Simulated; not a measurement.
Input:

Input:
```yaml
crystal:
  lattice:
    - [3.1999998735, 0.0, 0.0]
    - [-1.5999999368, 2.7712811826, 0.0]
    - [0.0, 0.0, 5.0624]
  atoms:
    - { symbol: Hf, position: [0.3333333333, 0.6666666667, 0.75] }
    - { symbol: Hf, position: [0.6666666667, 0.3333333333, 0.25] }
kpoints:
  mp_grid: { grid: [12, 12, 7] }
basis: { xc_grid: 2 }
hamiltonian:
  xc: pbe
  dispersion: d3bj
  pseudopotentials: { kind: paw }
scf:
  occupations: { method: gaussian, width: 0.1 }
relax:
  f_tol: 0.02
  max_steps: 150
  cell: {}
output: { eigenvalues: true }
```

Output (shortened):

```
Pseudopotential: Hf, paw, valence charge 26
Functional definition: PBE
Crystal: 2 atoms, lattice volume = 44.894 Å³
Basis set: ecut = 420 eV, 881 PW (Γ), exchange–correlation on 48×48×72 points (8 copies of the dense FFT grid, shifted against one another)
Bands: 32, of which v1, the nominal top of the filled ones, is band 26 counted from 1 (25 counted from 0)
Symmetry: 24 space group operations
Space group: P63/mmc (ITA 194), of the structure as read, at distance tolerance 3.6e-5 Å
k-points: 76 of 1008
SCF iter   1: F=—  HF=-31443.624900 eV  |F-HF|=—  |Δ(HF+E_count)|=         —  Δρ=3.11e-3  dr2=2.33e-3  ethr=1.77e-3  ⟨swp⟩=4.4  Hψ=8002  notcnv=0
preconditioner: auto → Kerker (q_TF=auto, 2.796 Å⁻¹)
SCF iter   2: F=—  HF=-31443.625200 eV  |F-HF|=—  |Δ(HF+E_count)|=   3.00e-4  Δρ=1.97e-3  dr2=1.04e-3  ethr=4.49e-6  ⟨swp⟩=2.2  Hψ=3828  notcnv=0
SCF iter   3: F=—  HF=-31443.625382 eV  |F-HF|=—  |Δ(HF+E_count)|=   1.82e-4  Δρ=3.10e-4  dr2=3.82e-5  ethr=2.00e-6  ⟨swp⟩=2.9  Hψ=4079  notcnv=0
SCF iter   4: F=—  HF=-31443.625388 eV  |F-HF|=—  |Δ(HF+E_count)|=   6.22e-6  Δρ=1.69e-4  dr2=6.95e-6  ethr=7.34e-8  ⟨swp⟩=2.0  Hψ=4312  notcnv=0
SCF iter   5: F=—  HF=-31443.625386 eV  |F-HF|=—  |Δ(HF+E_count)|=   2.13e-6  Δρ=5.62e-5  dr2=7.53e-7  ethr=1.34e-8  ⟨swp⟩=2.0  Hψ=3724  notcnv=0
SCF iter   6: F=-31443.625386 eV  HF=-31443.625386 eV  |F-HF|=9.80e-9  |Δ(HF+E_count)|=   4.80e-7  Δρ=1.37e-5  dr2=4.96e-8  ethr=1.92e-10  ⟨swp⟩=6.5  Hψ=12883  notcnv=0
SCF 1 converged in 6 iterations: F = -31443.625386 eV  dr2 = 4.96e-8
relax step   1: F+E_penalty+E_count = -31443.62538648 eV  Δ(F+E_penalty+E_count) = +0.000e0 eV  max|allowed force component| = 7.401e-17 eV/Å  Δτ_max = 0.0000 Å  P = -2.862 GPa  Ω = 44.894 Å³  (6 SCF iters, dr2 threshold 1.00e-7 eV, accepted)
Crystal: 2 atoms, lattice volume = 42.071 Å³
Basis set: ecut = 420 eV, 833 PW (Γ), exchange–correlation on 48×48×72 points (8 copies of the dense FFT grid, shifted against one another)
iter 1 solved again at ethr=9.55e-7 eV; its pass at ethr=3.10e-3 eV (dr2=4.96e-4 eV) is discarded
SCF iter   1: F=—  HF=-31443.614294 eV  |F-HF|=—  |Δ(HF+E_count)|=         —  Δρ=1.82e-3  dr2=5.84e-4  ethr=9.55e-7  ⟨swp⟩=2.1  Hψ=13068  notcnv=0
preconditioner: auto → Kerker (q_TF=auto, 2.826 Å⁻¹)
SCF iter   2: F=—  HF=-31443.614072 eV  |F-HF|=—  |Δ(HF+E_count)|=   2.22e-4  Δρ=8.57e-4  dr2=1.78e-4  ethr=9.55e-7  ⟨swp⟩=2.0  Hψ=4401  notcnv=0
SCF iter   3: F=—  HF=-31443.614093 eV  |F-HF|=—  |Δ(HF+E_count)|=   2.12e-5  Δρ=4.83e-4  dr2=6.54e-5  ethr=3.42e-7  ⟨swp⟩=2.0  Hψ=4104  notcnv=0
SCF iter   4: F=—  HF=-31443.614109 eV  |F-HF|=—  |Δ(HF+E_count)|=   1.51e-5  Δρ=1.90e-4  dr2=1.31e-5  ethr=1.26e-7  ⟨swp⟩=2.0  Hψ=4399  notcnv=0
SCF iter   5: F=—  HF=-31443.614103 eV  |F-HF|=—  |Δ(HF+E_count)|=   6.04e-6  Δρ=3.26e-5  dr2=5.64e-7  ethr=2.52e-8  ⟨swp⟩=2.0  Hψ=4401  notcnv=0
SCF iter   6: F=-31443.614102 eV  HF=-31443.614102 eV  |F-HF|=1.82e-8  |Δ(HF+E_count)|=   9.68e-8  Δρ=7.58e-6  dr2=3.49e-8  ethr=3.85e-10  ⟨swp⟩=6.0  Hψ=11213  notcnv=0
SCF 2 converged in 6 iterations: F = -31443.614102 eV  dr2 = 3.49e-8
relax step   2: F+E_penalty+E_count = -31443.61410239 eV  Δ(F+E_penalty+E_count) = +1.128e-2 eV  max|allowed force component| = 2.405e-16 eV/Å  Δτ_max = 0.0000 Å  P = +4.590 GPa  Ω = 42.071 Å³  energy of the carried Pulay correction = +8.189e-4 eV  (6 SCF …
Crystal: 2 atoms, lattice volume = 43.766 Å³
Basis set: ecut = 420 eV, 857 PW (Γ), exchange–correlation on 48×48×72 points (8 copies of the dense FFT grid, shifted against one another)
iter 1 solved again at ethr=3.69e-7 eV; its pass at ethr=3.10e-3 eV (dr2=1.92e-4 eV) is discarded
SCF iter   1: F=—  HF=-31443.636496 eV  |F-HF|=—  |Δ(HF+E_count)|=         —  Δρ=1.11e-3  dr2=2.23e-4  ethr=3.69e-7  ⟨swp⟩=2.9  Hψ=13338  notcnv=0
preconditioner: auto → Kerker (q_TF=auto, 2.808 Å⁻¹)
SCF iter   2: F=—  HF=-31443.636412 eV  |F-HF|=—  |Δ(HF+E_count)|=   8.43e-5  Δρ=5.15e-4  dr2=6.26e-5  ethr=3.69e-7  ⟨swp⟩=2.0  Hψ=4403  notcnv=0
SCF iter   3: F=—  HF=-31443.636441 eV  |F-HF|=—  |Δ(HF+E_count)|=   2.93e-5  Δρ=2.85e-4  dr2=2.26e-5  ethr=1.20e-7  ⟨swp⟩=2.0  Hψ=4104  notcnv=0
SCF iter   4: F=—  HF=-31443.636448 eV  |F-HF|=—  |Δ(HF+E_count)|=   6.89e-6  Δρ=1.14e-4  dr2=4.97e-6  ethr=4.34e-8  ⟨swp⟩=2.0  Hψ=4403  notcnv=0
SCF iter   5: F=—  HF=-31443.636447 eV  |F-HF|=—  |Δ(HF+E_count)|=   1.01e-6  Δρ=1.99e-5  dr2=2.18e-7  ethr=9.55e-9  ⟨swp⟩=2.0  Hψ=4405  notcnv=0
SCF iter   6: F=—  HF=-31443.636447 eV  |F-HF|=—  |Δ(HF+E_count)|=   2.71e-8  Δρ=4.38e-6  dr2=1.25e-8  ethr=4.20e-10  ⟨swp⟩=2.0  Hψ=4403  notcnv=0
SCF iter   7: F=—  HF=-31443.636447 eV  |F-HF|=—  |Δ(HF+E_count)|=   4.74e-9  Δρ=1.19e-6  dr2=6.44e-10  ethr=2.41e-11  ⟨swp⟩=2.0  Hψ=3796  notcnv=0
SCF iter   8: F=-31443.636447 eV  HF=-31443.636447 eV  |F-HF|=1.46e-11  |Δ(HF+E_count)|=  8.00e-11  Δρ=1.87e-7  dr2=1.02e-11  ethr=1.00e-12  ⟨swp⟩=5.6  Hψ=14141  notcnv=0
SCF 3 converged in 8 iterations: F = -31443.636447 eV  dr2 = 1.02e-11
relax step   3: F+E_penalty+E_count = -31443.63644699 eV  Δ(F+E_penalty+E_count) = -1.106e-2 eV  max|allowed force component| = 1.850e-16 eV/Å  Δτ_max = 0.0000 Å  P = -0.137 GPa  Ω = 43.766 Å³  energy of the carried Pulay correction = +3.210e-4 eV  (8 SCF iters, accepted)
Crystal: 2 atoms, lattice volume = 43.711 Å³
iter 1 solved again at ethr=3.63e-10 eV; its pass at ethr=3.10e-3 eV (dr2=1.89e-7 eV) is discarded
SCF iter   1: F=—  HF=-31443.636466 eV  |F-HF|=—  |Δ(HF+E_count)|=         —  Δρ=3.50e-5  dr2=2.31e-7  ethr=3.63e-10  ⟨swp⟩=3.1  Hψ=12619  notcnv=0
preconditioner: auto → Kerker (q_TF=auto, 2.808 Å⁻¹)
SCF iter   2: F=—  HF=-31443.636486 eV  |F-HF|=—  |Δ(HF+E_count)|=   1.98e-5  Δρ=1.68e-5  dr2=7.37e-8  ethr=3.63e-10  ⟨swp⟩=2.0  Hψ=4403  notcnv=0
SCF iter   3: F=-31443.636486 eV  HF=-31443.636486 eV  |F-HF|=3.72e-9  |Δ(HF+E_count)|=   6.85e-9  Δρ=9.33e-6  dr2=2.68e-8  ethr=9.16e-11  ⟨swp⟩=4.9  Hψ=9413  notcnv=0
SCF 4 converged in 3 iterations: F = -31443.636486 eV  dr2 = 2.68e-8
relax step   4: F+E_penalty+E_count = -31443.63648558 eV  Δ(F+E_penalty+E_count) = -3.859e-5 eV  max|allowed force component| = 5.551e-17 eV/Å  Δτ_max = 0.0000 Å  P = +0.005 GPa  Ω = 43.711 Å³  energy of the carried Pulay correction = +3.369e-4 eV  (3 SCF …
Crystal: 2 atoms, lattice volume = 43.711 Å³
iter 1 solved again at ethr=4.72e-9 eV; its pass at ethr=3.10e-3 eV (dr2=2.45e-6 eV) is discarded
SCF iter   1: F=—  HF=-31443.636137 eV  |F-HF|=—  |Δ(HF+E_count)|=         —  Δρ=3.80e-5  dr2=1.04e-7  ethr=4.72e-9  ⟨swp⟩=3.9  Hψ=16475  notcnv=0
preconditioner: auto → Kerker (q_TF=auto, 2.808 Å⁻¹)
SCF iter   2: F=—  HF=-31443.636157 eV  |F-HF|=—  |Δ(HF+E_count)|=   1.96e-5  Δρ=2.55e-5  dr2=9.96e-8  ethr=2.00e-10  ⟨swp⟩=3.1  Hψ=5309  notcnv=0
SCF iter   3: F=—  HF=-31443.636157 eV  |F-HF|=—  |Δ(HF+E_count)|=   6.23e-9  Δρ=1.57e-5  dr2=2.95e-8  ethr=1.91e-10  ⟨swp⟩=2.0  Hψ=4037  notcnv=0
SCF iter   4: F=—  HF=-31443.636157 eV  |F-HF|=—  |Δ(HF+E_count)|=   2.34e-8  Δρ=1.21e-6  dr2=5.46e-10  ethr=5.67e-11  ⟨swp⟩=2.1  Hψ=4251  notcnv=0
SCF iter   5: F=—  HF=-31443.636157 eV  |F-HF|=—  |Δ(HF+E_count)|=  2.95e-10  Δρ=4.59e-7  dr2=8.46e-11  ethr=1.05e-12  ⟨swp⟩=2.0  Hψ=4394  notcnv=0
SCF iter   6: F=—  HF=-31443.636157 eV  |F-HF|=—  |Δ(HF+E_count)|=  4.73e-11  Δρ=1.10e-7  dr2=7.10e-12  ethr=1.00e-12  ⟨swp⟩=6.5  Hψ=12592  notcnv=0
SCF iter   7: F=-31443.636157 eV  HF=-31443.636157 eV  |F-HF|=7.28e-12  |Δ(HF+E_count)|=  7.28e-12  Δρ=3.19e-8  dr2=5.40e-13  ethr=1.00e-12  ⟨swp⟩=5.6  Hψ=11093  notcnv=0
SCF 5 converged in 7 iterations: F = -31443.636157 eV  dr2 = 5.40e-13
relax step   5: F+E_penalty+E_count = -31443.63615690 eV  Δ(F+E_penalty+E_count) = +3.287e-4 eV  max|allowed force component| = 1.480e-16 eV/Å  Δτ_max = 0.0000 Å  P = +0.003 GPa  Ω = 43.711 Å³  stress off target by 3.34e-3 GPa  SCF on the basis re-selected at …
basis re-selected at this cell: Δ(F+E_penalty+E_count) = +3.287e-4 eV, ΔP = -0.001 GPa vs the last step
the relaxation is at rest under the 24 symmetry operations that the run kept from its start: a minimum is not shown …
SCF converged after 7 iterations
Free energy (F): -31443.636157 eV
Harris-Foulkes:  -31443.636157 eV  (|F-HF|=7.28e-12)
Internal energy: -31443.628284 eV  (E = F + TS)
E sigma→0 (E₀):  -31443.632220 eV
Entropy (-TS):   -0.007873 eV (-3.936 meV/atom)
Fermi energy:    20.428514 eV
--- Per-component energies (eV) ---
  E_band       = 101.571586
  E_kinetic    = 850.387772
  E_local      = -10017.439684  (includes V_loc(G=0)·N_el)
  E_nonlocal   = -2488.446329
  E_hartree    = 4723.973596
  E_xc         = -601.051516
  E_vxc        = -533.474705  (∫ρ·V_xc dr)
  E_paw        = -13856.150654  (= ΣΔE_a)
  E_vpaw       = 2842.597355  (= ΣTr[D̂ρ^β])
  E_aug_tail   = -0.000002  (compensation charges beyond the density's cutoff)
  E_ewald      = -10053.978394
  E_disp       = -0.923073  (pairwise vdW)
  E_smearing   = -0.007873  (= −TS)
  E_closure    =  0.000000  (closes the sum)
  Σ components = -31443.636157   (vs F -31443.636157, Δ=0.00e0)
  [band-id]    e_kinetic+e_local+e_nonlocal+2·e_hartree+e_vxc+e_vpaw+e_augmentation_tail = 101.571600   (vs E_band 101.571586, Δ=1.36e-5)
--- Forces (eV/Å), atoms counted from 1 ---
  atom   1  Hf     0.00000000     0.00000000     0.00000000
  atom   2  Hf     0.00000000     0.00000000     0.00000000
  max |Σ_I F_I| component: 3.70e-17 eV/Å
--- Stress (GPa, compression-positive) ---
        0.003339       0.000000       0.000000
        0.000000       0.003339       0.000000
        0.000000       0.000000       0.002694
  P = ⅓ Tr σ = 0.0031 GPa (0.031 kbar)
--- Band table (eV; the first three rows and the last of 76) ---
  k-point 0: bands = ["-41.4372", "-41.3580", "-10.6261", "-9.8270", "-9.8270", "-9.6892", "-9.6892", "-9.6873", "8.5986", "8.6331", "8.6359", "8.6359", "8.6378", "8.6378", "8.6407", "8.6492", "8.6492", "8.6577", "8.6784", "8.6784", "8.7212", "8.7250", …
  k-point 1: bands = ["-41.4333", "-41.3620", "-10.5827", "-9.8202", "-9.8202", "-9.7373", "-9.6961", "-9.6961", "8.5991", "8.6253", "8.6253", "8.6356", "8.6360", "8.6431", "8.6431", "8.6511", "8.6511", "8.6588", "8.6821", "8.6821", "8.7214", "8.7248", …
  k-point 2: bands = ["-41.4224", "-41.3730", "-10.4596", "-9.8752", "-9.8013", "-9.8013", "-9.7154", "-9.7154", "8.6016", "8.6187", "8.6187", "8.6262", "8.6319", "8.6319", "8.6419", "8.6588", "8.6658", "8.6658", "8.6863", "8.6863", "8.7219", "8.7243", …
  k-point 75: bands = ["-41.3525", "-41.3525", "-10.4022", "-10.4022", "-10.2173", "-10.1503", "-9.8423", "-9.8423", "8.6268", "8.6352", "8.6352", "8.6383", "8.6455", "8.6455", "8.6503", "8.6558", "8.6558", "8.6593", "8.6593", "8.6595", "8.7018", "8.7018", …
--- Relaxed structure (4 steps of the walk, 3 accepted, 1 SCFs on fresh bases) ---
  F+E_penalty+E_count = -31443.63615690 eV   max|allowed force component| = 1.480e-16 eV/Å   (the final SCF, on the basis selected at the relaxed cell)
  cell:  # Å, volume = 43.7109 Å³
    - [3.1710443602740135, 2.860630561312743e-11, 0.0]
    - [-1.5855221801617807, 2.746204972510366, 0.0]
    - [0.0, 0.0, 5.019427218826056]
  atoms:
    - { symbol: Hf, position: [0.33333333333333337, 0.6666666666666667, 0.75] }
    - { symbol: Hf, position: [0.6666666666666667, 0.33333333333333337, 0.25] }
```

Cost: very roughly 35 core-seconds on shared cores.

Space group P6_3/mmc (hcp (Mg type)). Symmetry was held in the PBE+D3(BJ) relaxation. No spin polarisation was allowed. The pairwise dispersion correction was not fitted to metals. Scalar-relativistic: spin–orbit coupling is off unless named, which matters more the heavier the elements.

Potentials: the later of the program's two PAW sets.

The program is a plane-wave DFT code.
